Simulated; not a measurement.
SiO2 (space group Fd-3m)

```xyz
6
Lattice="0.0000 3.6891 3.6891 3.6891 0.0000 3.6891 3.6891 3.6891 0.0000" Properties=species:S:1:pos:R:3 pbc="T T T"
Si     5.5336     5.5336     5.5336
Si     3.6891     3.6891     3.6891
O      2.7668     2.7668     4.6114
O      2.7668     4.6114     2.7668
O      4.6114     4.6114     4.6114
O      4.6114     2.7668     2.7668
```

The slice is a {110} plane (indices of the conventional cell) through the point (0.625, 0.125, 0.625) (fractional), spanned by u = [100] and v = [1 -1 -1] in vectors of this cell: u (5.22 Å) and v (7.38 Å, at 90° to u). It covers one period; positions are fractions (u, v).

Calculation: LDA (plane waves to 420 eV, PAW, scalar-relativistic). k mesh 8×8×8. These are valence fields of a PAW run, semicore shells included where kept as valence: close to a nucleus they are smooth pseudo fields. SiO2 was relaxed with its symmetry unable to fall. This is a high-temperature form of SiO2.

Predict the map of the electron localisation function (ELF) on the slice.


```
|x8996300000000036998|
|99974100000000014799|
|99741000000000001479|
|76310000000000000136|
|22100111100011110012|
|00011332100012331100|
|00123332100012333210|
|00123311000001133210|
|00111100122210011110|
|00000001367631000000|
|00000014799974100000|
|00000147999997410000|
|0000036998x899630000|
|000013799xxx99731000|
|0000036998x899630000|
|00000147999997410000|
|00000014799974100000|
|00000001367631000000|
|00111100122210011110|
|00123311000001133210|
|00123332100012333210|
|00011332100012331100|
|22100111100011110012|
|76310000000000000136|
|99741000000000001479|
|99974100000000014799|
|x8996300000000036998|
|xx99731000000013799x|
```
Scale: ten equal steps from 0.00 (start of '0') to 0.82 (end of '9'), in the order '0123456789'. Values: electron localisation function (ELF). The map has 20 points along u (one character each, u = 0 at the left) and 28 along v (v = 0 in the bottom row). Points within 0.3 Å of a nucleus are blanked (x), as the pseudised field means little there.
